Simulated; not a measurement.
## Cr$_{2}$SbS$_{2}$ in the program, settings compared

The command:

```bash
dft run input.yaml --threads 1 --pin off --max-ram 2560MiB --backend cpu --events-out ev --progress --plain --runs-dir out
```

input.yaml:

```yaml
crystal:
  lattice:
    - [6.43508201, 0.0, 0.0]
    - [0.0, 3.14607368, 0.0]
    - [-2.46262551, 0.0, 8.91437514]
  atoms:
    - { symbol: S, position: [0.2783, 0.25, 0.9891] }
    - { symbol: S, position: [0.7217, 0.75, 0.0109] }
    - { symbol: Cr, position: [0.6645, 0.25, 0.4802] }
    - { symbol: Cr, position: [0.3355, 0.75, 0.5198] }
    - { symbol: Sb, position: [0.9971, 0.25, 0.3378] }
    - { symbol: Sb, position: [0.0029, 0.75, 0.6622] }
    - { symbol: S, position: [0.526, 0.25, 0.6933] }
    - { symbol: S, position: [0.474, 0.75, 0.3067] }
    - { symbol: Cr, position: [0.8943, 0.25, 0.8857] }
    - { symbol: Cr, position: [0.1057, 0.75, 0.1143] }
  symmetry: { tolerance: 0.0003 }
kpoints:
  mp_grid: { grid: [3, 6, 2], shift: [0, 0, 0] }
magnetization:
  spin_polarized: false
scf:
  occupations: { method: fermi_dirac }
hamiltonian:
  pseudopotentials: { kind: paw }
  xc: r2scan
basis:
  ecutwfc: 500
output:
  forces: true
  stress: true
  eigenvalues: true
```

Origin of the cell: a known structure type with other elements, at an estimated volume, so it need not be a known compound.

The smearing width isn't typed, so it takes its default of 0.1 eV.

Output of this run (shortened):

```
SCF iter   1: F=—  HF=-30154.599361 eV  Δρ=2.30e-2  dr2=1.35e0  dr2_τ=1.18e-1
SCF iter   2: F=—  HF=-30154.711809 eV  Δρ=2.46e-2  dr2=1.22e0  dr2_τ=4.98e-2
SCF iter   3: F=—  HF=-30154.591703 eV  Δρ=4.94e-3  dr2=3.56e-2  dr2_τ=1.88e-3
SCF iter   4: F=—  HF=-30154.604056 eV  Δρ=7.17e-3  dr2=1.90e-1  dr2_τ=3.06e-3
SCF iter   5: F=—  HF=-30154.601593 eV  Δρ=1.64e-3  dr2=6.76e-3  dr2_τ=1.88e-4
[… 3 lines left out …]
SCF iter   9: F=—  HF=-30154.601224 eV  Δρ=7.70e-5  dr2=1.64e-5  dr2_τ=2.92e-7
SCF iter  10: F=—  HF=-30154.601223 eV  Δρ=1.62e-5  dr2=7.74e-7  dr2_τ=1.78e-8
SCF iter  11: F=—  HF=-30154.601223 eV  Δρ=7.86e-6  dr2=1.51e-7  dr2_τ=3.70e-9
SCF iter  12: F=—  HF=-30154.601223 eV  Δρ=6.47e-6  dr2=1.49e-7  dr2_τ=2.29e-9
SCF iter  13: F=-30154.601223 eV  HF=-30154.601223 eV  Δρ=3.18e-6  dr2=3.21e-8  dr2_τ=6.49e-10
SCF 1 converged in 13 iterations: F = -30154.601223 eV  dr2 = 3.21e-8
SCF converged after 13 iterations
Free energy (F): -30154.601223 eV
Harris-Foulkes:  -30154.601223 eV  (|F-HF|=2.89e-8)
Internal energy: -30154.404899 eV  (E = F + TS)
E sigma→0 (E₀):  -30154.503061 eV
Entropy (-TS):   -0.196324 eV (-19.632 meV/atom)
Fermi energy:    11.105542 eV
--- Per-component energies (eV) ---
  E_band       = -1330.424984
  E_kinetic    = 2201.319757
  E_local      = -11918.365927  (includes V_loc(G=0)·N_el)
  E_nonlocal   = 1156.647604
  E_hartree    = 5273.649672
  E_xc         = -1165.452179
  E_vxc        = -1374.178686  (∫ρ·V_xc dr)
  E_paw        = -16452.806342  (= ΣΔE_a)
  E_vpaw       = -2024.179429  (= ΣTr[D̂ρ^β])
  E_aug_tail   = 0.000908  (compensation charges beyond the density's cutoff)
  E_vtau       = 81.040661  (kinetic-family band-sum trace: ∫τ·v_τ [+ j·A + Jᵃ·Aᵃ] dr)
  E_ewald      = -9248.882089
  E_core_change = -0.516302  (= ΣΔE_core)
  E_smearing   = -0.196324  (= −TS)
  Σ components = -30154.601223   (vs F -30154.601223, Δ=0.00e0)
--- Forces (eV/Å), atoms counted from 1 ---
  atom   1  S     -3.215448    -0.000000     0.638236
[… 4 lines left out …]
  atom   6  Sb    -0.355352     0.000000    -0.180249
  atom   7  S      0.125484     0.000000    -2.098648
  atom   8  S     -0.125484    -0.000000     2.098648
  atom   9  Cr    -0.170244    -0.000000     1.653804
  atom  10  Cr     0.170244     0.000000    -1.653804
  max |Σ_I F_I| component: 2.50e-16 eV/Å
--- Stress (GPa, compression-positive) ---
      -16.474367      -0.000000       0.500369
       -0.000000      -9.691719       0.000000
        0.500373       0.000000     -13.052964
  P = ⅓ Tr σ = -13.0730 GPa (-130.730 kbar)
```

The same input was run again with these changes:

1. `scf.eigensolver.kind` default → davidson; `basis.precision` default → f64; `hamiltonian.hubbard` default → { sites: [{ species: Cr, l: d, u_eff: 8.0 }], double_counting: fll }
2. `kpoints.mp_grid.grid` [3, 6, 2] → [2, 3, 1]
3. `hamiltonian.dispersion` default → d3bjatm

| run | end | SCF iterations | P (GPa) | max force component (eV/Å) | moment (μB) | ΔE(σ→0) (meV/atom) |
| --- | --- | --- | --- | --- | --- | --- |
| base | converged | 13 | -13.07 | 3.215 | – | 0 |
| 1 | cut by time | 42 | – | – | – | – |
| 2 | converged | 12 | -12.82 | 3.101 | – | -7.85 |
| 3 | converged | 13 | -14.32 | 3.210 | – | – |

Energies are compared only where functional, datasets, charge and starting cell are the same.

Not properties of the system: run 2 (too coarse or loose: `kpoints.mp_grid.grid` = [2, 3, 1]).

Caveats of the base run: no spin polarisation, so a magnetic state may lie lower; no spin-orbit coupling, though heavy elements are present; the k mesh is coarse if the cell is a metal.

The base run took 19 s on 1 thread of Intel(R) Xeon(R) 6975P-C (Granite Rapids), on a shared host, peak memory 0.93 GiB, from the program's own first density.
